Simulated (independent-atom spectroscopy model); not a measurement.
X-ray reflectivity of AlN / Si

Simulated: specular X-ray reflectivity by Parratt recursion with Névot-Croce roughness and Henke factors; no beam divergence or background; θ is the grazing angle of incidence, not 2θ. Photon energy 8047.8 eV; layers from the top.

```csv
layer,density (g/cm³),thickness (nm),roughness of its top (nm)
AlN,2.86,11.3,0.95
Si,2.33,substrate,0.93
```

(θ (°), log₁₀ R): (0.100, -0.01), (0.150, -0.01), (0.200, -0.02), (0.250, -0.50), (0.300, -1.02), (0.350, -1.52), (0.400, -2.03), (0.450, -2.44), (0.500, -2.62), (0.550, -2.71), (0.600, -2.83), (0.650, -3.02), (0.700, -3.28), (0.750, -3.59), (0.800, -3.87), (0.850, -4.02), (0.900, -4.07), (0.950, -4.13), (1.000, -4.26), (1.050, -4.46), (1.100, -4.73), (1.150, -5.02), (1.200, -5.24), (1.250, -5.33), (1.300, -5.38), (1.350, -5.46), (1.400, -5.62), (1.450, -5.85), (1.500, -6.14), (1.550, -6.44), (1.600, -6.63), (1.650, -6.71), (1.700, -6.77), (1.750, -6.88), (1.800, -7.08), (1.850, -7.35), (1.900, -7.68), (1.950, -7.98), (2.000, -8.15), (2.050, -8.23), (2.100, -8.31), (2.150, -8.47), (2.200, -8.71)

The reflectivity stays below one half from 0.25° on. Away from its ends the grid shows no minima deeper than 0.02 in log₁₀ R, and log₁₀ R is -8.7 at 2.2°.
